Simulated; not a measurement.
Co$_{2}$SiB$_{2}$ in space group Cmmm (No. 65; Si on 2a, Co on 4j, B on 4i), plane-wave PAW r²SCAN, all energies at zero smearing, with the estimated change up to a 700 eV cutoff added, with one set of potentials and settings (totals compare only within such a set). Cell of 5 atoms (1 Si, 2 Co, 2 B): -11215.626 eV.

```tsv
element	reference phase	E (eV/atom)
Si	Fd-3m, 2 atoms in the cell	-639.0665
Co	Fm-3m, 1 atoms in the cell, spin-polarised	-5131.5563
B	R-3m, 12 atoms in the cell	-156.5545
```

Formation energy per atom, worked out: (-11215.626 − 1×(-639.0665) − 2×(-5131.5563) − 2×(-156.5545))/5 = -0.068 eV/atom (-7 kJ per mol of atoms), at 0 K, without zero-point energy or fitted corrections.

The start of the workflow was typed in or built on a structure type; neither database checked (COD, Materials Project) lists it. Its standing as an ambient phase is unchecked. The r²SCAN relaxation kept the symmetry of its start; whether a distortion lowers the energy is not shown. The workflow began spin-polarised and lost its moments. The references are the lowest solids computed at this level, not always the standard phases.

Potentials: the earlier of the program's two PAW sets. The files were generated under PBE; for other functionals the program regenerates the frozen cores, and for LDA and PBEsol the local potential too.
